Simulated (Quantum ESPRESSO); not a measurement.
Field gradients of CsICl2 from PBE PAW (JTH datasets; density from pw.x of a modified build of Quantum ESPRESSO, gradients reconstructed from it by a script). The input of pw.x:

```
&CONTROL
  calculation = 'scf'
  prefix = 'x'
  pseudo_dir = './pseudo'
  outdir = './out'
  tprnfor = .true.
/
&SYSTEM
  ibrav = 0
  nat = 4
  ntyp = 3
  ecutwfc = 50
  ecutrho = 200
  occupations = 'fixed'
  nbnd = 19
/
&ELECTRONS
  conv_thr = 1e-11
/
ATOMIC_SPECIES
Cs 132.905 Cs.GGA_PBE-JTH.UPF
I 126.904 I.GGA_PBE-JTH.UPF
Cl 35.450 Cl.GGA_PBE-JTH.UPF
CELL_PARAMETERS angstrom
    3.215562149996     1.856505672896     4.062945740000
   -3.215562149996     1.856505672896     4.062945740000
    0.000000000000    -3.713011345792     4.062945740000
ATOMIC_POSITIONS crystal
Cs     0.000000000000     0.000000000000     0.000000000000
I      0.500000000000     0.500000000000     0.500000000000
Cl     0.710255493000     0.710255493000     0.710255493000
Cl     0.289744507000     0.289744507000     0.289744507000
K_POINTS automatic
5 5 5 0 0 0
```
The cell was made here from a computed Materials Project entry: strained by -2 % along the unique axis and by +1 % across it, atoms relaxed (PBE without dispersion, pw.x of Quantum ESPRESSO, symmetry kept). The parent is CsICl2 in R-3m; whether this form has been observed was not checked. Stability against distortions was not tested.

Vzz is the sum of three terms, each taken along its main axis: the smooth valence density, the ions (nucleus and frozen core) with the augmentation charges of all other spheres, and the all-electron minus smooth density in the atom's own sphere. The split hangs on the datasets.  Cores are frozen. Against all-electron runs on small test molecules, this scheme's |Vzz| missed by −3 to −9 % on Cl. Cs, I had no test against all-electron runs. Spin–orbit coupling is left out, a limit on Cs, I.

```tsv
site	smooth valence density	ions and other spheres	own sphere	Vzz (a.u.)
Cs (atom 1)	0.014	-0.013	___	___
I (atom 2)	-0.024	0.208	___	___
Cl (atoms 3, 4)	0.088	0.087	___	___
```

Problem. What belongs in the gaps?

Solution. 
- Cs (atom 1), own sphere: 0.150
- Cs (atom 1), Vzz (a.u.): 0.151
- I (atom 2), own sphere: 17.590
- I (atom 2), Vzz (a.u.): 17.775
- Cl (atoms 3, 4), own sphere: 2.070
- Cl (atoms 3, 4), Vzz (a.u.): 2.244
